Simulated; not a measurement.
Sensitivity of the gradients in Bi₂Se₃ to the input

Cell: a computed structure from the Materials Project (it need not be an observed phase), taken as it stands.

```
CELL_PARAMETERS angstrom
2.09568 1.20994 9.97623
-2.09568 1.20994 9.97623
0.00000 -2.41989 9.97623
ATOMIC_POSITIONS crystal
Bi 0.39843 0.39843 0.39843
Bi 0.60157 0.60157 0.60157
Se 0.00000 0.00000 0.00000
Se 0.21571 0.21571 0.21571
Se 0.78429 0.78429 0.78429
```

Sites (sets of like atoms) are named by element and the number of their first atom in this list.

Reference run. Level of theory: DFT, PBE, plane waves and PAW, scalar-relativistic, 420 eV cutoff, Γ-centred 8×8×8 k-points, Fermi–Dirac smearing 0.02 eV.

Q: The input is changed as follows: `scf.occupations`: {method: fermi_dirac, width: 0.02} → {method: fixed}; `scf.max_iter`: not typed → 80. What happens to V_zz (10²¹ V/m²) and η?

A: 

| site | atom | V_zz reference | η reference | V_zz changed | η changed |
| --- | --- | --- | --- | --- | --- |
| Bi | 1 | 0.38 | 0.00 | 0.38 | 0.00 |
| Se3 | 3 | 7.29 | 0.00 | 7.29 | 0.00 |
| Se4 | 4 | -2.66 | 0.00 | -2.66 | 0.00 |

All printed values agree. The gap of 0.4 eV is far wider than the smearing, so the levels stay full or empty whatever the smearing's form; with a small gap this would fail. SCF iterations: 7 and 7. The changed input holds fixed occupations, which suit only a cell with a gap, which doesn't reach the result here.

On the reference run: Spin–orbit coupling is left out, which by the program's warning shifts gradients at and beside heavy atoms such as Bi by some per cent, and by up to a factor of two. With a gap of 0.4 eV on this mesh, small gradients can still move by 0.1 × 10²¹ V/m² or more as the k-mesh gets denser.

Time and hardware: of two timed runs behind this (inputs of 5 atoms), the shorter took 4.9 s of wall time and the longer 5.9 s, on 4 threads of Intel Xeon 6975P-C (Granite Rapids). Launch command: `dft run input.yaml --threads 4 --pin off --max-ram 10240MiB --backend cpu --events-out ev --progress --plain --runs-dir out`. The hosts were shared with other jobs. The program was a development build.
